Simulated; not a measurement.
NbAs$_{4}$Si$_{2}$:
```yaml
crystal:
  lattice:
    - [3.68192, 0.00000, 0.00000]
    - [-1.84096, 3.18864, 0.00000]
    - [0.00000, 0.00000, 46.00000]
  atoms:
    - { symbol: As, position: [0.33333, 0.66667, 0.39177] }
    - { symbol: Si, position: [0.66667, 0.33333, 0.41537] }
    - { symbol: As, position: [0.66667, 0.33333, 0.46639] }
    - { symbol: Nb, position: [0.00000, 0.00000, 0.50000] }
    - { symbol: As, position: [0.66667, 0.33333, 0.53361] }
    - { symbol: Si, position: [0.66667, 0.33333, 0.58463] }
    - { symbol: As, position: [0.33333, 0.66667, 0.60823] }
```
Free-standing layer in the xy plane with vacuum along z and no interaction between images.

In-plane strain on the PBE-relaxed layer, atoms relaxed; the unnamed program at the PBE level (PAW). Strained cells keep their symmetry and size, so buckling under compression is not allowed; words on stability below refer to the unstrained layer.

| strain x / y (%) | ΔE (meV/atom) | tension xx (N/m) | tension yy (N/m) | thickness (Å) | work function (eV) |
|---|---|---|---|---|---|
| -2 / -2 | 8.9 | -4.32 | -4.32 | 10.06 | 4.86 |
| -1 / 0 | 0.9 | -1.71 | -0.42 | 9.98 | 4.93 |
| 0 / 0 | 0.0 | -0.01 | -0.01 | 9.96 | 4.95 |
| 1 / 0 | ___ | ___ | ___ | ___ | ___ |
| 2 / 2 | ___ | ___ | ___ | ___ | ___ |

### Question
What belongs in the gaps?

### Answer

- 1 / 0, ΔE (meV/atom): 0.9
- 1 / 0, tension xx (N/m): 1.64
- 1 / 0, tension yy (N/m): 0.42
- 1 / 0, thickness (Å): 9.93
- 1 / 0, work function (eV): 4.96
- 2 / 2, ΔE (meV/atom): 8.6
- 2 / 2, tension xx (N/m): 3.97
- 2 / 2, tension yy (N/m): 3.97
- 2 / 2, thickness (Å): 9.87
- 2 / 2, work function (eV): 5.00

Space group P-6m2 (MA2Z4 (prismatic core, outer Z over the empty site)-type). The layer was typed in or built on a layer type; whether it exists free-standing was not checked. The cell was relaxed with PBE under the symmetry of its start; whether a distortion lowers the energy is not shown. The workflow began spin-polarised and lost its moments. The cell computed holds one magnetic atom, so no antiferromagnetic order was within reach. Scalar-relativistic: spin–orbit coupling is off unless named, which matters more the heavier the elements.

Potentials: the later of the program's two PAW sets.
